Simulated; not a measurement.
# How far is this InAs₂ from the hull?

Theory: DFT PBE, scalar-relativistic, plane waves, PAW. All cells share a 420 eV cutoff and Γ-centred k meshes spaced at most about 0.3 Å⁻¹ (about 0.25 or finer for metals, 2π included). No spin polarisation.

The zero of energy is the elements' standard structures at the same level; no fitted shifts are applied.

Temperature and zero-point effects are left out. In InAs2 P6/mmm an odd number of electrons in the primitive cell allows no gap without spin; a larger cell or a magnetic state could open one. The reference form of As is held partly by dispersion forces, which this level lacks.

The competitors are the elements and 2 reference phases of this chemical system (from databases or known types: In3As, InAs), relaxed at the same level; other known phases may be missing.

The candidate was reached from: random cell.

Space group P6/mmm (No. 191). a = 5.263 Å, b = 5.263 Å, c = 2.800 Å, α = 90.00°, β = 90.00°, γ = 120.00°
```json
{"atom": "In", "site": "1b", "symmetry": "6/mmm", "x": "0.0000", "y": "0.0000", "z": "0.5000"}
{"atom": "As", "site": "2d", "symmetry": "-6m2", "x": "0.3333", "y": "0.6667", "z": "0.5000"}
```

Task: Is it stable, and against what?

Result: Not stable. Its formation energy is 0.222 eV/atom. The lowest competing mixture at this composition is this:

```json
{"phase": "As", "space group": "-", "source": "element", "share of atoms": "0.3333", "ΔE_f (eV/atom)": "-0.0005"}
{"phase": "InAs", "space group": "F-43m (No. 216)", "source": "Materials Project", "share of atoms": "0.6667", "ΔE_f (eV/atom)": "-0.244"}
```

The lowest database cell of As (-0.0005) lies slightly below the reference, hence the non-zero entry.

The mixture lies at -0.163 eV/atom, and the candidate lies 0.39 eV/atom above it (0.38 eV/atom from unrounded values). The candidate matches no cell in the subsets of the Crystallography Open Database and the Materials Project at hand. The margin is far too high for a likely synthesis.
